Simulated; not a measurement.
Si3Ge:
```
CELL_PARAMETERS angstrom
      3.88113     0.00000     0.00000
      0.00000     3.88113     0.00000
      0.00000     0.00000     5.47823
ATOMIC_POSITIONS crystal
  Si 0.50000 0.00000 0.75517
  Si 0.00000 0.00000 0.00000
  Si 0.00000 0.50000 0.24483
  Ge 0.50000 0.50000 0.50000
```

Relaxed with PBEsol. Special points in fractions of this cell's reciprocal vectors: Γ (0.000, 0.000, 0.000); X (0.000, 0.500, 0.000); M (0.500, 0.500, 0.000); Z (0.000, 0.000, 0.500); R (0.000, 0.500, 0.500); A (0.500, 0.500, 0.500).

Question: List the band energies nearest the valence-band maximum at these points for plane-wave PAW PBEsol.

Answer: In eV from the valence-band maximum; about four levels below and three above (degenerate sets whole), none deeper than 8.9 eV; points with the same levels are listed once.

| k | below | above |
|---|---|---|
| Γ | -2.96 -2.96 -0.05 0.00 0.00 | 0.52 0.71 2.47 |
| X | -3.87 -3.80 -1.53 -1.28 | 2.10 2.47 4.60 |
| M | -2.99 -2.94 -2.94 -2.89 | 0.25 0.70 0.70 |
| Z | -2.09 -2.09 -1.84 -1.84 | 0.82 1.14 3.00 |
| R | -1.44 -1.28 -1.24 -1.12 | 0.90 1.36 3.17 |
| A | -3.96 -3.95 -3.95 -3.86 | 4.11 4.29 4.29 |

Space group P-4m2. The start of the workflow was typed in or built on a structure type; neither database checked (COD, Materials Project) lists it. Whether it is the stable phase at ambient conditions was not checked. The PBEsol relaxation kept the symmetry of its start; of distortions, only those at the zone centre were tested. Scalar-relativistic: spin–orbit coupling is off unless named, which matters more the heavier the elements.

Potentials: the earlier of the program's two PAW sets. The files were generated under PBE; for other functionals the program regenerates the frozen cores, and for LDA and PBEsol the local potential too.
